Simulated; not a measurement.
Starting cell, hypothetical TaAs (CsCl type):

```xyz
4
Lattice="6.4290 0.0000 0.0000 0.0000 3.2145 0.0000 0.0000 0.0000 3.2145" Properties=species:S:1:pos:R:3 pbc="T T T"
Ta     0.0000     0.0000     0.0000
Ta     3.2145     0.0000     0.0000
As     1.6073     1.6073     1.6073
As     4.8218     1.6073     1.6073
```

The atoms are displaced by Q × the pattern below (from a DFPT mode at X = (0.5, 0.0, 0.0), largest move 1; Q in Å), at fixed cell. It is one choice among 2 degenerate patterns. (q is in reciprocal vectors of the primitive cell; the cell shown is doubled to hold the pattern.)

```tsv
atom	x	y	z
Ta1	0.000	0.000	1.000
Ta2	0.000	0.000	-1.000
```

Atoms not listed stay in place.

The numbers are results of PBE (plane waves to 420 eV, PAW, scalar-relativistic), not measurements. k mesh 7×14×14 (Γ-centred), Fermi-Dirac smearing 0.05 eV. The energy includes the smearing's −TS. Stress and pressure are positive under compression. With partly filled bands, energies and forces of such displacements shift with the k mesh and the smearing. Spin-orbit coupling is left out, though Ta is heavy. TaAs is run without spin polarisation. TaAs was placed on the CsCl prototype; in this space group it isn't among the measured cells at hand, so it is a hypothetical phase, unless it forms under other conditions. TaAs was relaxed with its symmetry unable to fall. ΔE is measured from the undisplaced structure.

| Q (Å) | ΔE (eV/cell) | P (GPa) | −dE/dQ from forces (eV/Å) |
|---|---|---|---|
| -0.180 | 0.175 | 1.5 | 1.876 |
| -0.150 | 0.122 | 1.0 | 1.603 |
| -0.120 | 0.079 | 0.7 | 1.303 |
| -0.090 | 0.044 | 0.4 | 0.984 |
| -0.060 | 0.020 | 0.2 | 0.656 |
| -0.030 | 0.005 | 0.0 | 0.328 |
| 0.000 | 0.000 | 0.0 | 0.000 |
| 0.030 | 0.005 | 0.0 | -0.328 |
| 0.060 | 0.020 | 0.2 | -0.656 |
| 0.090 | 0.044 | 0.4 | -0.984 |
| 0.120 | 0.079 | 0.7 | -1.303 |
| 0.150 | 0.122 | 1.0 | -1.603 |
| 0.180 | 0.175 | 1.5 | -1.876 |

Derived quantities:

The energy at Q = 0.180 Å is 175 meV/cell. Space group of the distorted cell: Pmma (No. 51), lowered from Pm-3m. Symmetry of the curve: even: the same for both signs. Shape of the curve: a single well with its minimum at or next to zero displacement. Harmonic wavenumber from the curvature (finite differences): 91 cm⁻¹. Wavenumber by perturbation theory (DFPT, primitive cell, 14×14×14 k mesh, the same sampling as in the doubled cell): 91 cm⁻¹.

The 13 points together took roughly 5 core-minutes.

(A displaced cell: forces are minus the slopes of the energy, force constants its curvatures, and phonons follow from these.)
